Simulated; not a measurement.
## RaB (WC-type structure)

Method: PBEsol, scalar-relativistic; no spin polarisation; PAW, 600 eV, Γ-centred 8×8×8 mesh, 0.05 eV Gaussian smearing; PAW files: the program's generated set soft_2.

```xyz
2
Lattice="4.2810 0.0000 0.0000 -2.1405 3.7074 0.0000 0.0000 0.0000 3.6807" Properties=species:S:1:pos:R:3 pbc="T T T"
Ra    0.0000    0.0000    0.0000
B     2.1405    1.2358    1.8403
```

The cell came from substitution into a structure type; whether the compound takes it is for experiment to say.

The run above is the reference. The same cell was run again with other input settings; several of them aren't fit for production, so the rows show the settings' effect and aren't properties of the material.

| keys changed | outcome | ΔE (meV/atom) | P (GPa) | gap on the mesh (eV) | cell moment (μB) | largest force component (eV/Å) | SCF iterations | rough core-seconds | new warnings |
| --- | --- | --- | --- | --- | --- | --- | --- | --- | --- |
| none (reference) | converged | 0.0 | 0.0 | metal | – | 0.000 | – | – | – |
| hamiltonian.xc: "pbesol" → "revpbe"; scf.lower_state_search: "standard" | converged | – | 2.9 | metal | – | 0.000 | 7 | 20 | – |
| accuracy: "high"; kpoints.mp_grid.grid: [8, 8, 8] → [10, 10, 10] | converged | -0.5 | -0.1 | metal | – | 0.000 | 9 | 27 | – |
| scf.mixing.algorithm: "broyden"; scf.mixing.beta: 0.9 | converged | 0.0 | 0.0 | metal | – | 0.000 | 6 | 13 | – |
| scf.algorithm: "direct_min" | converged | 0.0 | 0.0 | metal | – | 0.000 | 6 | 40 | – |

These changes also left energy (to 0.1 meV/atom), pressure, gap, moment and forces as in the reference: crystal.symmetry: {"detect": false} | scf.occupations.method: "gaussian" → "methfessel_paxton".

ΔE is the energy with the smearing extrapolated to zero. It is left out where the change alters the Hamiltonian or the spin treatment. The varied runs start from atomic densities (corrected by the program's trained start where that serves), with the default search for lower states unless a row changes it.

Question: What happens with these changes: scf.occupations.width: 0.05 → null; scf.occupations.method: "gaussian" → "tetrahedron"?

Answer: outcome converged, ΔE (meV/atom) 1.3, P (GPa) -0.1, gap on the mesh (eV) metal, largest force component (eV/Å) 0.000, SCF iterations 7, rough core-seconds 15, new warnings band table not solved further; tetrahedron derivatives may miss energy slope.

Question: What happens with these changes: basis.xc_grid: 1; basis.ecutwfc: 600 → "25.7 Ry"?

Answer: outcome converged, ΔE (meV/atom) 47.3, P (GPa) 0.0, gap on the mesh (eV) metal, largest force component (eV/Å) 0.000, SCF iterations 7, rough core-seconds 6, new warnings cutoff below recommended.

Changing scf.algorithm only steers the path to self-consistency, so the energy stays within 0.5 meV/atom.

Of the reference: No spin–orbit coupling, a notable omission for heavy elements. The cell is a metal with an odd number of electrons, and spin polarisation wasn't tried.

Hardware used for the timed runs behind this: 4 threads of Arm Neoverse N1. The hosts were shared with other jobs. The program was a development build.
